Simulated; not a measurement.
**TiI₃: competing structures**

Method: DFT PBE, scalar-relativistic, plane waves, PAW. All cells share a 420 eV cutoff and Γ-centred k meshes spaced at most about 0.3 Å⁻¹ (about 0.25 or finer for metals, 2π included). Spin is collinear in cells that carry moments; the others ran without spin or lost their moments.

The zero of energy is the elements' standard structures at the same level; no fitted shifts are applied.

Temperature and zero-point effects are left out. The comparison covers the computed candidates alone. For metals, differences of a few meV/atom aren't resolved. Weakly bound directions are ill-defined at this level, which has no dispersion term (Pmmn, P6_3/mcm), and this can change margins and order among such cells. These runs have no spin–orbit coupling, which can matter for I. Kohn–Sham gaps at this level usually fall short of measured ones. The missing spin–orbit coupling can work the other way here. The reference form of I is held partly by dispersion forces, which this level lacks. The magnetic state reached may not be the lowest.

Invented guesses and database cells were relaxed alike, and ends that match in structure, energy and magnetic state were merged. ΔE counts from the first row. Coordination counts I atoms around Ti (those within 1.25 times the shortest such distance or 1.15 times the sum of covalent radii; a plus sign parts nearer from farther groups). The ends were matched against large subsets of the Crystallography Open Database and the Materials Project, so a missing match doesn't prove that a structure is unreported.

| # | reached from | type and space group | atoms | Å³/atom | coordination | ΔE (meV/atom) | gap on mesh (eV) | moments | in databases |
| --- | --- | --- | --- | --- | --- | --- | --- | --- | --- |
| 1 | a Materials Project cell | Pmmn (No. 59) | 16 | 43.6 | Ti 6 | 0 | 0.18 | none | Materials Project, matches COD |
| 2 | a cell as deposited in COD | P6_3/mcm (No. 193) | 8 | 42.0 | Ti 6 | 8 | 0.00 | parallel, 0.4 μB | COD |
| 3 | Nb3Ru type (Fm-3m) | BiF3 (D0_3), Fm-3m (No. 225) | 4 | 29.9 | Ti 8+6 | 1044 | 0.00 | parallel, 1.5 μB, with smaller opposite ones on I | no match |

The lowest: Space group Pmmn (No. 59), orthorhombic, a = 6.489 Å, b = 13.615 Å, c = 7.897 Å. Around Ti lie 6 I at 2.74–2.86 Å, 1 Ti at 2.89 Å and 1 Ti at 3.60 Å; I on a site of symmetry m has 2 Ti at 2.75 Å; around I on a second site of symmetry m lie 2 Ti at 2.86 Å; around I on a site of symmetry mm2 lie 2 Ti at 2.74 Å; around I on a second site of symmetry mm2 lie 2 Ti at 2.86 Å. Its energy over the elements is −0.814 eV/atom. It is a structure that the Crystallography Open Database (COD) lists. Another listed form, in P6_3/mcm, lies only 8 meV/atom higher, within the functional's error.

```
CELL_PARAMETERS angstrom
6.48857 0.00000 0.00000
0.00000 13.61495 0.00000
0.00000 0.00000 7.89724
ATOMIC_POSITIONS crystal
Ti 0.72250 0.50000 0.75262
Ti 0.22251 0.00000 0.24738
Ti 0.27749 0.50000 0.75262
Ti 0.77750 0.00000 0.24738
I 0.50000 0.35149 0.60461
I 0.00000 0.14851 0.39539
I 0.50000 0.64851 0.60461
I 0.00000 0.85149 0.39539
I 0.50000 0.85870 0.10717
I 0.00000 0.64130 0.89283
I 0.50000 0.14130 0.10717
I 0.00000 0.35870 0.89283
I 0.50000 0.50000 0.04792
I 0.00000 0.00000 0.95208
I 0.50000 0.00000 0.52907
I 0.00000 0.50000 0.47093
```

The second: Space group P6_3/mcm (No. 193), hexagonal, a = 7.718 Å, c = 6.515 Å. Around Ti lie 6 I at 2.80 Å and 2 Ti at 3.26 Å; I is surrounded by 2 Ti at 2.80 Å. Counting I atoms around Ti, the first and the second both have Ti 6. Cells relaxed within their symmetry can be saddle points. Some types were kept out of the candidates beforehand, so the set may lack a known form.
